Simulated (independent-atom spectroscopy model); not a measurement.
## X-ray reflectivity of InSb / Al₂O₃

Model calculation of the specular X-ray reflectivity by Parratt recursion with Névot-Croce roughness and Henke factors; no beam divergence or background; θ is the grazing angle of incidence, not 2θ. Photon energy 10000 eV; layers from the top.

| layer | density (g/cm³) | thickness (nm) | roughness of its top (nm) |
| --- | --- | --- | --- |
| InSb | 5.01 | 2.3 | 0.71 |
| Al₂O₃ | 3.95 | substrate | 0.23 |

(θ (°), log₁₀ R): (0.100, -0.02), (0.150, -0.03), (0.200, -0.05), (0.250, -0.77), (0.300, -1.39), (0.350, -1.78), (0.400, -2.08), (0.450, -2.33), (0.500, -2.55), (0.550, -2.75), (0.600, -2.93), (0.650, -3.10), (0.700, -3.26), (0.750, -3.41), (0.800, -3.56), (0.850, -3.71), (0.900, -3.85), (0.950, -4.00), (1.000, -4.15), (1.050, -4.31), (1.100, -4.47), (1.150, -4.63), (1.200, -4.80), (1.250, -4.98), (1.300, -5.17), (1.350, -5.38), (1.400, -5.60), (1.450, -5.84), (1.500, -6.10), (1.550, -6.41), (1.600, -6.77), (1.650, -7.22), (1.700, -7.83), (1.750, -8.20), (1.800, -7.81), (1.850, -7.51), (1.900, -7.34), (1.950, -7.24), (2.000, -7.19), (2.050, -7.17), (2.100, -7.17), (2.150, -7.19), (2.200, -7.22), (2.250, -7.27), (2.300, -7.32), (2.350, -7.38), (2.400, -7.45), (2.450, -7.52), (2.500, -7.59), (2.550, -7.66)

The reflectivity stays below one half from 0.25° on. Away from its ends the grid shows 1 minimum deeper than 0.02 in log₁₀ R, and log₁₀ R is -7.7 at 2.55°.
